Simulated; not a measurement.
SrTiO3 (cubic perovskite), relaxed with r²SCAN (plane waves, PAW): a = 3.908 Å, b = 3.908 Å, c = 3.908 Å, α = 90.00°, β = 90.00°, γ = 90.00°.

| Quantity | Result |
|---|---|
| gap (eV) | 2.27 |
| ΔH_f (eV/atom) | -3.42 |
| B₀ by P(V) fit (GPa) | 189 |
| K_Hill (GPa) | 189 |
| G_Hill (GPa) | 122 |
| ε∞ | 5.64 |
| highest Γ mode, no LO–TO term (cm⁻¹) | 535 |
| Θ_D (K) | 706 |

The same phase is relaxed and computed with PBEsol in the same code. What are the cell and these values now?

a = 3.8914 Å, b = 3.8914 Å, c = 3.8914 Å, α = 90.00°, β = 90.00°, γ = 90.00°.

gap (eV): 1.86
ΔH_f (eV/atom): -3.21
B₀ by P(V) fit (GPa): 186
K_Hill (GPa): 186
G_Hill (GPa): 118
ε∞: 6.31
highest Γ mode, no LO–TO term (cm⁻¹): 534
Θ_D (K): 693

Unstable at this level: SrTiO3, cubic perovskite with r²SCAN; SrTiO3, cubic perovskite with PBEsol. All cells were relaxed under the symmetry of their starts (and spin orders); stability against distortions was not tested throughout. Rows with no word on spin ran without spin polarisation. Scalar-relativistic: spin–orbit coupling is off unless named, which matters more the heavier the elements.

Potentials: the earlier of the program's two PAW sets. The files were generated under PBE; for other functionals the program regenerates the frozen cores, and for LDA and PBEsol the local potential too.

The program is a plane-wave DFT code.

Formation energies count from the lowest solids of the elements computed at the same level, not from gases.
